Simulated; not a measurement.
### Question
AlN (rock salt, Fm-3m) is relaxed with PBE (plane waves, PAW). What lattice parameters of the conventional cell result?

### Answer
a = 4.070 Å.

### Question
Is it a metal or does it have a gap at this level?

### Answer
A gap of 4.44 eV, indirect.

This is a known high-pressure phase of the composition, computed here at zero pressure and temperature. The cell was relaxed with PBE under the symmetry of its start; its stability against distortions is not shown here.

Potentials: the earlier of the program's two PAW sets.
